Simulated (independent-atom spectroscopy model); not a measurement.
X-ray reflectivity of VO₂ / MgO / Pt / Al / Si

Calculated: specular X-ray reflectivity by Parratt recursion with Névot-Croce roughness and Henke factors; no beam divergence or background; θ is the grazing angle of incidence, not 2θ. Photon energy 8047.8 eV; layers from the top.

```tsv
layer	density (g/cm³)	thickness (nm)	roughness of its top (nm)
VO₂	3.9	37.6	0.42
MgO	3.38	1.69	0.35
Pt	19.64	4.73	0.26
Al	2.68	2.73	0.68
Si	2.33	substrate	0.9
```

(θ (°), log₁₀ R): (0.070, -0.01), (0.090, -0.02), (0.110, -0.02), (0.130, -0.03), (0.150, -0.03), (0.170, -0.04), (0.190, -0.05), (0.210, -0.06), (0.230, -0.07), (0.250, -0.10), (0.270, -0.17), (0.290, -0.65), (0.310, -0.43), (0.330, -0.55), (0.350, -1.09), (0.370, -0.43), (0.390, -0.45), (0.410, -0.74), (0.430, -0.63), (0.450, -0.46), (0.470, -0.52), (0.490, -0.71), (0.510, -0.72), (0.530, -0.59), (0.550, -0.61), (0.570, -0.76), (0.590, -0.89), (0.610, -0.82), (0.630, -0.78), (0.650, -0.87), (0.670, -1.06), (0.690, -1.15), (0.710, -1.08), (0.730, -1.08), (0.750, -1.22), (0.770, -1.44), (0.790, -1.52), (0.810, -1.45), (0.830, -1.47), (0.850, -1.66), (0.870, -1.96), (0.890, -2.07), (0.910, -1.97), (0.930, -1.99), (0.950, -2.21), (0.970, -2.66), (0.990, -2.99), (1.010, -2.77), (1.030, -2.68), (1.050, -2.81)

The reflectivity stays below one half from 0.29° on. Away from its ends the grid shows 9 minima deeper than 0.02 in log₁₀ R, and log₁₀ R is -2.8 at 1.05°.
